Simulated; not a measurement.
Ag:
```xyz
2
Lattice="2.8065 0.0000 0.0000 -1.4032 2.4305 0.0000 0.0000 0.0000 31.0000" Properties=species:S:1:pos:R:3 pbc="T T F"
Ag     0.0000     1.6203    14.2748
Ag     1.4032     0.8102    16.7252
```
Free-standing layer in the xy plane with vacuum along z and no interaction between images.

Relaxed with r²SCAN+D4.

Question: All from DFT-r²SCAN+D4 with PAW potentials, unless another level is named. Give the electronic character.

Answer: metallic.

Question: And the gap with spin–orbit coupling?

Answer: none.

Question: What about the work function?

Answer: about 4.6 eV (24×24×1 k-mesh; the Fermi level on a 42×42×1 mesh gives 4.55 eV).

Space group P-3m1 (two close-packed atomic layers, stacked with the atoms of one over hollows of the other). The layer was typed in or built on a layer type; whether it exists free-standing was not checked. Symmetry was held in the r²SCAN+D4 relaxation; whether a distortion lowers the energy is not shown. The run is not spin-polarised. The pairwise dispersion correction was not fitted to metals. Scalar-relativistic: spin–orbit coupling is off unless named, which matters more the heavier the elements.

Potentials: the later of the program's two PAW sets.
